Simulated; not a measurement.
An input:

Input:
```yaml
crystal:
  lattice:
    - [4.29709, 0.0, 0.0]
    - [0.0, 4.29709, 0.0]
    - [0.0, 0.0, 12.154]
  atoms:
    - { symbol: In, position: [0.0, 0.0, 0.0] }
    - { symbol: As, position: [0.5, 0.0, 0.124257] }
    - { symbol: In, position: [0.5, 0.5, 0.248515] }
    - { symbol: As, position: [0.0, 0.5, 0.372772] }
    - { symbol: Ga, position: [0.0, 0.0, 0.497772] }
    - { symbol: Sb, position: [0.5, 0.0, 0.623515] }
    - { symbol: Ga, position: [0.5, 0.5, 0.749257] }
    - { symbol: Sb, position: [0.0, 0.5, 0.875] }
kpoints:
  mp_grid: { grid: [6, 6, 2] }
basis: { xc_grid: 2 }
hamiltonian:
  xc: pbe
  pseudopotentials: { paw: { folder: ./paw }, kind: paw }
scf:
  occupations: { method: gaussian, width: 0.05 }
relax:
  f_tol: 0.02
  max_steps: 150
  cell: {}
output: { eigenvalues: true }
```

Q: How many symmetry operations and irreducible k-points will the run report?

A: 4 operations, 32 of 72 k-points.

Q: With a cutoff of 420 eV, how many plane waves at Γ?

A: 4361.

It took very roughly 3.0 core-minutes on shared server cores.

Space group Pmm2. The start of the workflow was typed in or built on a structure type; neither database checked (COD, Materials Project) lists it. Whether it is the stable phase at ambient conditions was not checked. Symmetry was held in the PBE relaxation; its stability against distortions is not shown here. Scalar-relativistic: spin–orbit coupling is off unless named, which matters more the heavier the elements.

Potentials: the earlier of the program's two PAW sets.

The program is a plane-wave DFT code.
